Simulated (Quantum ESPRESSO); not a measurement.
```yaml
crystal:
  lattice:
    - [0.00000, 4.10525, 4.22965]
    - [4.10525, 0.00000, 4.22965]
    - [4.10525, 4.10525, 0.00000]
  atoms:
    - { symbol: Ba, position: [0.25000, 0.25000, 0.25000] }
    - { symbol: Ba, position: [0.75000, 0.75000, 0.75000] }
    - { symbol: Zr, position: [0.50000, 0.50000, 0.50000] }
    - { symbol: Ti, position: [0.00000, 0.00000, 0.00000] }
    - { symbol: O, position: [0.24253, 0.75747, 0.24253] }
    - { symbol: O, position: [0.75747, 0.24253, 0.75747] }
    - { symbol: O, position: [0.24253, 0.75747, 0.75747] }
    - { symbol: O, position: [0.75747, 0.24253, 0.24253] }
    - { symbol: O, position: [0.24481, 0.24481, 0.75519] }
    - { symbol: O, position: [0.75519, 0.75519, 0.24481] }
```
The cell was made here from a computed Materials Project entry: strained by +2 % along the cube axis and by -1 % across it, atoms relaxed (PBE without dispersion, pw.x of a modified build of Quantum ESPRESSO, symmetry kept). The parent is Ba2ZrTiO6 in Fm-3m; whether this form has been observed was not checked. Stability against distortions was not tested. The run has no spin polarisation.

A lattice sum over point charges, one formal value an element (Ba +2, Zr +4, Ti +4, O -2), with no Sternheimer factor, costs far less than a self-consistent run. Taken along the main axis of each site's self-consistent tensor, it gives:

```csv
site,"V along that axis, point charges (a.u.)"
"Ba (atoms 1, 2)",0.000
Zr (atom 3),0.008
Ti (atom 4),0.017
"O1 (atoms 5, 6, 7, 8)",-0.097
"O2 (atoms 9, 10)",0.160
```

Question: How do the values of PBE PAW (JTH datasets; density from pw.x of Quantum ESPRESSO, gradients reconstructed from it by a script) compare?

Answer: 
```tsv
site	Vzz, PAW (a.u.)	PAW over point charges
Ba	0.074	–
Zr	0.376	49
Ti	0.376	22
O1	-0.079	0.8
O2	0.193	1.2
```
  Cores are frozen. Against all-electron runs on small test molecules, this scheme's |Vzz| missed by −2 to +6 % on O. Ba, Zr, Ti had no test against all-electron runs. Spin–orbit coupling is left out, a limit on Ba.
